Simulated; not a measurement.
# Sensitivity of the gradients in MoS2 with Si replacing Mo to the input

Cell: a supercell of MoS2 (space group P6_3/mmc) built from a COD entry, with all atoms left at the host's positions.

Space group P-6m2 (No. 187); a = 9.5070, c = 12.3240 Å, γ = 120.00°.

```
site  Wyckoff  site symmetry       x       y       z
  Si       1a           -6m2  0.0000  0.0000  0.0000
 Mo2       6l            m..  0.0000  0.3333  0.0000
 Mo6       1c           -6m2  0.3333  0.6667  0.0000
 Mo8       1e           -6m2  0.6667  0.3333  0.0000
Mo10       3k            mm2  0.1111  0.8889  0.5000
Mo12       3k            mm2  0.1111  0.5556  0.5000
Mo14       3k            mm2  0.4444  0.2222  0.5000
 S19       2g            3m.  0.0000  0.0000  0.3730
 S20      12o              1  0.0000  0.3333  0.3730
 S24       2h            3m.  0.3333  0.6667  0.3730
 S26       2i            3m.  0.6667  0.3333  0.3730
 S28       6n            .m.  0.1111  0.8889  0.8730
 S30       6n            .m.  0.1111  0.5556  0.8730
 S32       6n            .m.  0.4444  0.2222  0.8730
```

One atom of each set is listed.

Reference run. All values are calculated (DFT, PBE, plane waves and PAW, scalar-relativistic, 420 eV cutoff, Γ-centred 3×3×2 k-points, Fermi–Dirac smearing 0.01 eV), not measured.

(1) The input is changed as follows: `hamiltonian.xc`: pbe → pbesol; `scf.occupations.width`: 0.01 → not typed; `scf.occupations.method`: fermi_dirac → tetrahedron; `scf.occupations.method`: tetrahedron → methfessel_paxton; `scf.occupations.width`: not typed → 0.05. What happens to V_zz (10²¹ V/m²) and η?

Answers

(1) 

```csv
site,V_zz reference,η reference,V_zz changed,η changed
Si,-1.53,0.00,-1.54,0.00
Mo2,-9.40,0.21,-9.28,0.21
Mo6,-7.12,0.00,-6.99,0.00
Mo8,-8.29,0.00,-8.22,0.00
Mo10,-7.49,0.01,-7.44,0.01
Mo12,-7.46,0.01,-7.42,0.01
Mo14,-7.40,0.01,-7.35,0.01
S19,-5.32,0.00,-5.34,0.00
S20,-5.15,0.01,-5.16,0.01
S26,-5.14,0.00,-5.14,0.00
S28,-3.51,0.02,-3.50,0.01
S32,-5.41,0.08,-5.41,0.08
```

The largest change of V_zz is on Mo6, from -7.12 to -6.99. In per cent, |V_zz| changes by -2 to -1 on Mo, 0 on S (all sites that start above 2). The table leaves out 2 of the 14 sites, with |V_zz| up to 5.12; their tensors move by 0.01 at most along any direction. The statements above cover all sites. SCF iterations: 14 and 13.

On the reference run: The run isn't spin-polarised, and a state with spin may lie lower. The defect repeats with the cell of 54 atoms, so it feels its images: sites between two images don't show the values beside a lone defect, and zeros or small values of η there can come from the images' arrangement. Mo and S carry a gradient in the pure host already, so the values there aren't the defect's effect alone. The defect cell has no gap above 0.1 eV on its mesh, so the values can hang on the smearing and the k-mesh. Without spin–orbit coupling (the program notes it for Mo) the gradients can shift by some per cent, and by up to a factor of two, as the program warns. The neighbours have not yet relaxed around the defect (largest force 0.97 eV/Å), so a real crystal will differ.

Time and hardware: of two timed runs behind this (inputs of 54 atoms), the shorter took 48 s of wall time and the longer 69 s, on 4 threads of Intel Xeon 6975P-C (Granite Rapids). Launch command: `dft run input.yaml --threads 4 --pin off --max-ram 8192MiB --backend cpu --events-out ev --progress --plain --runs-dir out`. The machines were shared, and the program was a development build.
